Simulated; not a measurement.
WS$_{2}$:
```yaml
crystal:
  lattice:
    - [6.51673, 1.59313, 0.00000]
    - [-6.51673, 1.59313, 0.00000]
    - [-2.17342, 0.00000, 5.24545]
  atoms:
    - { symbol: S, position: [0.85824, 0.14176, 0.17581] }
    - { symbol: S, position: [0.39300, 0.60700, 0.70905] }
    - { symbol: S, position: [0.60700, 0.39300, 0.29095] }
    - { symbol: S, position: [0.14176, 0.85824, 0.82419] }
    - { symbol: W, position: [0.24375, 0.75625, 0.29530] }
    - { symbol: W, position: [0.75625, 0.24375, 0.70470] }
```

Relaxed with PBEsol. Special points in fractions of this cell's reciprocal vectors: Γ (0.000, 0.000, 0.000); C (0.268, 0.268, 0.000); C2 (-0.268, 0.732, 0.000); Y2 (-0.500, 0.500, 0.000); M2 (-0.500, 0.500, 0.500); D (-0.252, 0.748, 0.500); D2 (0.252, 0.252, 0.500); A (0.000, 0.000, 0.500); L2 (0.000, 0.500, 0.500); V2 (0.000, 0.500, 0.000).

Question: List the band energies nearest the Fermi level at these points for the unnamed program at the PBEsol level (PAW).

Answer: In eV from the Fermi level; about four levels below and three above (degenerate sets whole), none deeper than 8.9 eV; points with the same levels are listed once.

| k | below | above |
|---|---|---|
| Γ | -1.11 -0.85 -0.44 -0.14 | 0.16 0.92 2.31 |
| C | -2.54 -1.92 -1.55 -1.13 | 2.45 2.50 2.55 |
| Y2 | -1.50 -1.36 -0.41 -0.16 | 0.00 0.18 0.95 |
| M2 | -1.76 -1.13 -1.10 -0.24 | 0.08 0.29 2.56 |
| D | -2.27 -2.24 -1.15 -0.85 | 2.29 2.33 3.13 |
| A | -1.43 -1.13 -1.03 -0.54 | 0.16 0.43 2.46 |
| L2 | -2.42 -2.42 -2.02 -1.21 -0.84 | 2.27 2.32 3.07 |
| V2 | -2.28 -2.17 -1.49 -1.18 | 2.42 2.45 2.61 |

Space group C2/m. The start of the workflow was typed in or built on a structure type; neither database checked (COD, Materials Project) lists it. It is not the phase usual at ambient conditions (space group No. 194). Symmetry was held in the PBEsol relaxation; its stability against distortions is not shown here. The workflow began spin-polarised and lost its moments. A crystal of weakly bound layers computed without a dispersion correction: the cell and the soft elastic constants depend strongly on that. Spin–orbit coupling is left out wherever it is not named.

Potentials: the earlier of the program's two PAW sets. The files were generated under PBE; for other functionals the program regenerates the frozen cores, and for LDA and PBEsol the local potential too.
